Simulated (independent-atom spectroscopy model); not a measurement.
# X-ray fluorescence of ErBe₁₃

Material: ErBe₁₃, density 3.595 g/cm³ (from a DFT-relaxed cell). Calculated with the Sherman equation for a thick sample under monochromatic light: primary fluorescence only, ideal detector. Only a fixed set of main lines is modelled (Kα, Kβ; from Sc Lℓ, Lη, Lα, Lβ1-4,6,15, Lγ1-3; from Gd Mα and Mβ, which are rough), and Siegbahn partners within 80 eV are merged at their weighted mean. Lines under 1 keV or 0.3 % are left out.

Conditions: 12 keV photons, incidence 45°, take-off 45° from the surface.

| energy (keV) | assignment | relative intensity | depth (μm) |
| --- | --- | --- | --- |
| 1.405 | Er Mα1,2 | 2.6 | 1.9 |
| 1.449 | Er Mβ | 0.38 | 0.76 |
| 6.151 | Er Lℓ | 3.7 | 7.3 |
| 6.944 | Er Lα1,2 | 100.0 | 8.6 |
| 7.058 | Er Lη | 1.6 | 8.8 |
| 7.745 | Er Lβ4 | 9.8 | 9.8 |
| 7.811 | Er Lβ1 | 68.7 | 9.9 |
| 7.909 | Er Lβ6 | 1.2 | 10 |
| 7.939 | Er Lβ3 | 13.6 | 10 |
| 8.189 | Er Lβ2,15 | 20.4 | 10 |
| 9.088 | Er Lγ1 | 9.2 | 7.5 |
| 9.412 | Er Lγ2,3 | 3.8 | 6.5 |

The depth is the 1/e sampling depth of each line in this geometry.

No peak is listed for Be: its lines are not excited, lie outside the range or fall under the cut.
